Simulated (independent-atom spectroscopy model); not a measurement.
Simulated characterisation of Sm₂In

Density 7.871 g/cm³ (from a cell in the Crystallography Open Database); formula mass 416 g/mol; mass fractions Sm 72.4 %, In 27.6 %.

**Electron backscattering and penetration.** Monte Carlo simulation with 6000 electron tracks, free-atom Dirac elastic cross sections and the Joy-Luo stopping power; no straggling, secondaries or channelling.

Beam tilt 70° from the normal.

```
beam (keV)  backscatter coefficient  mean exit energy / beam energy  depth holding 99 % of tracks (nm)  median deposition depth (nm)  radius holding 90 % of exits (nm)
         3                     0.64                            0.79                                 61                            13                                 36
        10                     0.66                            0.84                                360                            89                                200
        20                     0.68                            0.85                               1100                           270                                570
```

**Microprobe k-ratios.** Simulated microprobe data: single-scattering Monte Carlo (8000 tracks, Dirac elastic cross sections, Joy-Luo stopping), k-ratios against notional pure-element standards, absorption on the way out, no fluorescence or Coster-Kronig feeding. H to Be give no line.

Beam 20 keV at normal incidence, take-off angle 52.5°.

```tsv
line	mass share (%)	k-ratio	k / mass fraction	escaping fraction	mean depth (nm)
Sm Lα	72.4	0.693	0.96	0.90	300
In Lα	27.6	0.256	0.93	0.77	340
```

Of two timed runs behind this (inputs of 6 atoms), the shorter took 0.59 s of wall time and the longer 0.73 s, on one thread of Intel Xeon at 2.6 GHz (Ice Lake). The hosts were shared, so the times are rough.
